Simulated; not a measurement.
Given:

BN:
```cif
data_B3N3
_chemical_formula_sum 'B3 N3'
_space_group_name_H-M_alt 'P 1'
_space_group_IT_number 1
_cell_length_a 3.73741
_cell_length_b 3.73741
_cell_length_c 7.81417
_cell_angle_alpha 90.000
_cell_angle_beta 90.000
_cell_angle_gamma 120.000
loop_
_space_group_symop_operation_xyz
  'x, y, z'
loop_
_atom_site_label
_atom_site_type_symbol
_atom_site_fract_x
_atom_site_fract_y
_atom_site_fract_z
_atom_site_occupancy
B1 B 0.00005 0.00005 0.50000 1
B2 B 0.99995 0.00000 0.83333 1
B3 B 0.00000 0.99995 0.16667 1
N1 N 0.99989 0.99989 0.00000 1
N2 N 0.00011 0.00000 0.33333 1
N3 N 0.00000 0.00011 0.66667 1
```

This is the r²SCAN+D4-relaxed structure.

Question: All from DFT-r²SCAN+D4 with PAW potentials, unless another level is named. Give the Bader charges.

Answer: B +2.29, N -2.29 e.

Space group P6/mmm. The start of the workflow was typed in or built on a structure type; neither database checked (COD, Materials Project) lists it. It is not the phase usual at ambient conditions (space group No. 186, 194, 216). Symmetry was held in the r²SCAN+D4 relaxation. At this level the phase is mechanically unstable. The volume moved by 88 % from the start of the relaxation.

Potentials: the later of the program's two PAW sets.
